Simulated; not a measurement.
**Two-dimensional W2CF2, first-principles data**

W2CF2:
```yaml
crystal:
  lattice:
    - [2.85208, 0.00000, 0.00000]
    - [-1.42604, 2.46997, 0.00000]
    - [0.00000, 0.00000, 38.00000]
  atoms:
    - { symbol: F, position: [0.33333, 0.66667, 0.42199] }
    - { symbol: W, position: [0.66667, 0.33333, 0.46356] }
    - { symbol: C, position: [0.00000, 0.00000, 0.50000] }
    - { symbol: W, position: [0.33333, 0.66667, 0.53644] }
    - { symbol: F, position: [0.66667, 0.33333, 0.57801] }
```
Free-standing layer in the xy plane with vacuum along z and no interaction between images.

Method: the unnamed program at the PBE level (PAW). Lattice and atoms are relaxed at this level; other levels are named.

### Structure

```json
{
 "In-plane lattice": "a = 2.852 Å",
 "distance_between_the_outermost_nuclei": "5.93 Å"
}
```

### Electronic structure

```json
{
 "electronic_character": "metallic",
 "work_function": "5.67 eV",
 "Gap with spin–orbit coupling": "none"
}
```

### Phonons

```json
{
 "highest_zone_centre_frequency": "698 cm^-1",
 "Dynamical stability at Γ": "unstable, down to 88i cm⁻¹"
}
```

Space group P-3m1 (M2XT2 MXene (fcc sites)-type). The layer was typed in or built on a layer type; whether it exists free-standing was not checked. Symmetry was held in the PBE relaxation. No spin polarisation was allowed. No Hubbard U is applied. As this level gives no gap, phonon frequencies hold no LO–TO term and depend on the k-mesh and smearing (Fermi–Dirac, 0.1 eV here). Spin–orbit coupling is left out wherever it is not named.

Potentials: the later of the program's two PAW sets.
